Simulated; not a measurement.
Formation energies at 0 K from plane-wave PAW r²SCAN, against the elements in the same set-up, with no fitted corrections:

```csv
phase,ΔH_f (eV/atom)
"TiSi, Pnma (Ti on 4c, Si on 4c)",-0.796
"Ti5Si4, P4_12_12 (Pearson symbol tP36)",-0.819
"TiSi2, Cmcm (Si on 4c, Si on 4c, Ti on 4c)",-0.547
"Ti5Si3, P6_3/mcm (Ti on 4d, Ti on 6g, Si on 6g)",-0.803
"Ti5Si, R32 (Ti on 6c, Ti on 9d, Si on 3b)",-0.303
```

Q: Is Ti5Si, R32 (Ti on 6c, Ti on 9d, Si on 3b) stable against these phases and the elements?

A: The lowest competing mixture is 0.56 Ti + 0.44 Ti5Si3 (fractions of atoms) at -0.357 eV/atom, so it lies 54 meV/atom above it and would decompose. The full set behind this holds at least three quarters of the ordered compounds of these elements in the selection from the Crystallography Open Database that was checked; others could change the result.

TiSi2 in Cmcm is the metastable C49 form; the usual stable form is C54 (Fddd), which is not in the table. Standing as an ambient phase not checked: Ti5Si, R32 (Ti on 6c, Ti on 9d, Si on 3b); TiSi, Pnma (Ti on 4c, Si on 4c); Ti5Si4, P4_12_12 (Pearson symbol tP36); Ti5Si3, P6_3/mcm (Ti on 4d, Ti on 6g, Si on 6g). All cells were relaxed under the symmetry of their starts (and spin orders); stability against distortions was not tested throughout. Rows with no word on spin ran without spin polarisation.

Potentials: the later of the program's two PAW sets.

Formation energies count from the lowest solids of the elements computed at the same level: for Ti the omega phase (P6/mmm), not the hcp phase found at ambient conditions, and for Si the diamond structure.
